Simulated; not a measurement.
## Y₂HgO₄ — 17O NMR of the central transition

Cell: a Materials Project structure (computed, not necessarily an observed phase), taken as it stands.

Space group Fd-3m:1 (No. 227); a = 9.7187 Å.

| site | Wyckoff | site symmetry | x | y | z |
| --- | --- | --- | --- | --- | --- |
| Y | 16c | .-3m | 0.6250 | 0.6250 | 0.1250 |
| Hg | 8b | -43m | 0.2500 | 0.2500 | 0.7500 |
| O | 32e | .3m | 0.6398 | 0.8602 | 0.1398 |

One atom of each set is listed; the run and its k-mesh use a cell of 14 atoms with edges of 6.87, 6.87, 6.87 Å.

All values are calculated (DFT, r2SCAN, plane waves and PAW, scalar-relativistic, 500 eV cutoff, Γ-centred 4×4×4 k-points, Fermi–Dirac smearing 0.02 eV), not measured.

17O has I = 5/2 and Q = -25.58 mb (Pyykkö 2018); at 11.7 T its Larmor frequency is ν₀ = 67.6 MHz. Only the quadrupole interaction is simulated: positions count from each site's isotropic chemical shift, and J coupling is left out, as are shift anisotropy and dipolar coupling, which fast spinning averages.

(1) Give C_Q, η, the quadrupolar product P_Q = |C_Q|(1 + η²/3)^½, the second-order isotropic shift and the breadth of the pattern (fast magic-angle spinning) for each O site.

Answers

(1) 

```csv
site,first shell,C_Q (MHz),η,P_Q (MHz),δ_QIS (ppm),breadth (kHz)
O,"3 Y at 2.29 Å, 1 Hg at 2.35 Å",-4.14,0.00,4.14,-22.6,3.27
```

δ_QIS = −(ν_Q²/30ν₀²)[I(I+1) − 3/4](1 + η²/3) × 10⁶ ppm with ν_Q = 3|C_Q|/[2I(2I−1)]; it falls as 1/B₀² in ppm, and the breadth as 1/B₀ in kHz.

An axis of threefold or higher order runs through O, so V_zz lies along it and η is zero.

Without spin–orbit coupling the gradients at and beside Hg can be off by some per cent, at some sites by more.

The run behind this (14 atoms in its input) took 35 s of wall time on one thread of Arm Neoverse V1. The command was `dft run input.yaml --threads 1 --pin off --max-ram 2560MiB --backend cpu --events-out ev --progress --plain --runs-dir out`. The host was shared with other jobs. The program was a development build.
